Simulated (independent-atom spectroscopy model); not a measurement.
# Ba₃PbO: neutron scattering length density

Material: Ba₃PbO, density 6.485 g/cm³ (from a cell in the Crystallography Open Database). Calculated from tabulated bound coherent scattering lengths (real part) and cross sections, with absorption scaled as 1/v; nuclear scattering only.

Input settings:

```yaml
task: "neutron"
elements: ["Ba", "Pb", "O"]
counts: [3, 1, 1]
density: 6.485   # g/cm^3
wavelength: 1.798   # A
hydrogen: "none present"
```

Wavelength 1.798 Å.

* Scattering length density: 1.87 × 10⁻⁶ Å⁻²
* Critical q: 0.00969 Å⁻¹
* Absorption coefficient: 0.0213 cm⁻¹
* Incoherent coefficient: 0.00278 cm⁻¹
* N × coherent cross section (no crystal structure): 0.154 cm⁻¹
* 1/e length, absorption and incoherent: 415 mm
* X-ray scattering length density at Cu Kα (rₑNΣf₁, Henke): 43.6 × 10⁻⁶ Å⁻²
